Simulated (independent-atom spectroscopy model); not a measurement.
Simulated without chemical shifts from Dirac-Slater cross sections, dipole angular factors and TPP-2M paths; analyser transmission is flat. The TPP-2M gap parameter is set to 0, which shortens the paths if the solid is an insulator. At this photon energy non-dipole terms are ignored and TPP-2M is extrapolated. Listed are full shells bound by more than 14 eV, with kinetic energy above 150 eV and area above 1 % of the strongest (a doublet is listed only if both partners pass the cuts on binding and kinetic energy, and then whole if its stronger partner passes 1 %); Auger lines and the 2s levels of N, O and F are left out, and shallow levels are bands in real solids. Conditions: photon energy 9251.7 eV, 45° between source and analyser; density 4.824 g/cm³.

Problem. Every element of the compound shows at least one peak. Which elements are present, and in what ratio?

| binding energy (eV) | relative intensity |
| --- | --- |
| 27.0 | 1.7 |
| 89.9 | 2.0 |
| 92.6 | 1.4 |
| 178.6 | 6.5 |
| 182.0 | 10.6 |
| 189.0 | 5.9 |
| 192.0 | 3.9 |
| 253.5 | 4.7 |
| 257.0 | 14.1 |
| 780.5 | 10.0 |
| 795.7 | 7.3 |
| 1063.0 | 29.0 |
| 1137.0 | 17.0 |
| 1293.0 | 18.3 |
| 1550.0 | 64.7 |
| 1596.0 | 36.0 |
| 1782.0 | 75.3 |
| 5247.0 | 100.0 |
| 5624.0 | 55.4 |
| 5989.0 | 39.8 |

In this model the signal per atom, relative to the largest, is 0.251 for the peak at 1782.0, 1.00 for the peak at 5247.0.

Solution. BaBr₃. Assignments: 27.0 Br 4s, 89.9 Ba 4d5/2, 92.6 Ba 4d3/2, 178.6 Ba 4p3/2, 182.0 Br 3p3/2, 189.0 Br 3p1/2, 192.0 Ba 4p1/2, 253.5 Ba 4s, 257.0 Br 3s, 780.5 Ba 3d5/2, 795.7 Ba 3d3/2, 1063.0 Ba 3p3/2, 1137.0 Ba 3p1/2, 1293.0 Ba 3s, 1550.0 Br 2p3/2, 1596.0 Br 2p1/2, 1782.0 Br 2s, 5247.0 Ba 2p3/2, 5624.0 Ba 2p1/2, 5989.0 Ba 2s. Intensity over signal per atom gives Br 75.3/0.251 ≈ 300, Ba 100.0/1.00 ≈ 100, in the ratio 3 : 1.
